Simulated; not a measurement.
# Stress against strain in Cs

```
CELL_PARAMETERS angstrom
-3.02250 3.02250 3.02250
3.02250 -3.02250 3.02250
3.02250 3.02250 -3.02250
ATOMIC_POSITIONS crystal
Cs 0.00000 0.00000 0.00000
```

The cell is a measured one (Crystallography Open Database entry 9011010); the temperature and pressure of the measurement aren't taken into account, and nothing was relaxed.

No spin–orbit coupling, which matters for the heavy atoms here.

These are results of DFT, LDA, all-electron LAPW, scalar-relativistic, not measurements.

Settings: a Γ-centred 9×9×9 k mesh, Fermi–Dirac smearing of 0.05 eV, basis error target 1 meV/atom, no spin polarisation.

The strain is applied along the Cartesian axes of the cell as listed (γ is the engineering shear, twice εxy = εyz = εzx). Fractional coordinates are held (clamped ions).

σ is the change of stress from the unstrained cell, whose pressure is -0.28 GPa (positive in compression); in σ tension is positive, so slopes are stress–strain coefficients at that pressure. In a metal the k mesh adds noise.

Only quantities that a quadratic follows smoothly over the whole series are listed; rougher ones are left out.

```tsv
γ	σxy (GPa)
-0.0200	-0.03
0.0000	0.00
0.0100	0.02
0.0200	0.03
```

Fit the series and read off the stiffness at zero strain.

Least-squares fits y = p0 + p1 x + p2 x² to the rows give σxy (GPa): p1 = 1.54, p2 = -4.5. So C44 (clamped ions) = 2 GPa.

One run, at γ = -0.0100, is withheld. Predict its row.

The fits give -0.01; the run gave -0.02.

Cost: 5 timed runs behind this took 3 to 5.1 s of wall time each (median 4.8 s), on one thread of Arm Neoverse V1 or Arm Neoverse V2. Launch command: `dft run input.yaml --threads 1 --pin off --max-ram 3072MiB --backend cpu --events-out ev --progress --plain --runs-dir out`. The hosts were shared, and the program was a development build.
